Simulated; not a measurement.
The end point of a relaxation of Ti. Space group P6₃/mmc (No. 194), AFLOW prototype A_hP4_194_ac (A3', as in La). Method: PBEsol (plane waves to 420 eV, PAW, scalar-relativistic).

```cif
data_Ti4
_chemical_formula_sum 'Ti4'
_space_group_name_H-M_alt 'P 1'
_space_group_IT_number 1
_cell_length_a 2.89824
_cell_length_b 2.89824
_cell_length_c 9.23944
_cell_angle_alpha 90.000
_cell_angle_beta 90.000
_cell_angle_gamma 120.000
loop_
_space_group_symop_operation_xyz
  'x, y, z'
loop_
_atom_site_label
_atom_site_type_symbol
_atom_site_fract_x
_atom_site_fract_y
_atom_site_fract_z
_atom_site_occupancy
Ti1 Ti 0.00000 0.00000 0.00000 1
Ti2 Ti 0.00000 0.00000 0.50000 1
Ti3 Ti 0.33333 0.66667 0.25000 1
Ti4 Ti 0.66667 0.33333 0.75000 1
```

```yaml
volume_per_atom: 16.80 Å³
band_gap: zero (metallic)
Density of states at the Fermi level: about 1.5 states/eV/atom (0.05 eV Fermi–Dirac broadening, 18×18×5 k-mesh)
shortest_distances: Ti–Ti 2.85 Å
k-mesh: 18×18×5
```

No spin polarisation in the result.

The run could not lose the symmetry of its start: the end is stationary, and may be a saddle point rather than a minimum.

All atoms sit on sites fixed by symmetry, so only the cell could relax.

The relaxed structure here is a generated cell of Ti: the first start was made by placing the elements on the sites of a structure type, and the end was not matched to a known phase here, so it may be hypothetical. A known form of Ti has the same space group but another cell.
